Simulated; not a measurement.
**ZnCd2S: balancing the decomposition**

These are results of DFT PBE, scalar-relativistic, plane waves, PAW, not measurements. Settings: cutoff 420 eV, Γ-centred meshes spaced at most about 0.3 Å⁻¹, and about 0.25 Å⁻¹ or finer for metals (2π included), Gaussian smearing. No spin polarisation.

Formation energies are uncorrected and refer to the elements' standard structures at the same level.

These are static total energies at zero pressure. The reference form of S is held partly by dispersion forces, which this level lacks.

A trial structure of ZnCd2S (reached from: Ce2TeSe type (P4/mmm); relaxed: space group P4/mmm (No. 123), a = 3.823 Å, c = 6.166 Å) has a formation energy of -0.021 eV/atom. At its composition the lowest mixture among the elements and 9 reference phases computed alike (others may be missing) consists of these:

```json
{"phase": "Cd (solid)", "source": "element", "ΔE_f (eV/atom)": "-0.006"}
{"phase": "ZnS (F-43m)", "source": "COD", "ΔE_f (eV/atom)": "-0.822"}
```

The lowest database cell of Cd (-0.006) lies slightly below the reference, hence the non-zero entry.

Q: Write the balanced decomposition and find its energy per atom, per formula unit and per mole of formula units.

A: Balancing Zn, Cd and S gives ZnCd2S → 2 Cd + ZnS. The left side holds 4 atoms, and the products take 2/4 (Cd) and 2/4 (ZnS) of them. The mixture therefore lies at 2/4 × (-0.006) + 2/4 × (-0.822) = -0.414 eV/atom. The reaction energy is -0.414 − (-0.021) = -0.393 eV/atom. Times 4 atoms that is -1.572 eV per ZnCd2S, and times 96.485 it is -152 kJ per mole of ZnCd2S. Decomposition is downhill, so the trial structure is unstable against this mixture.
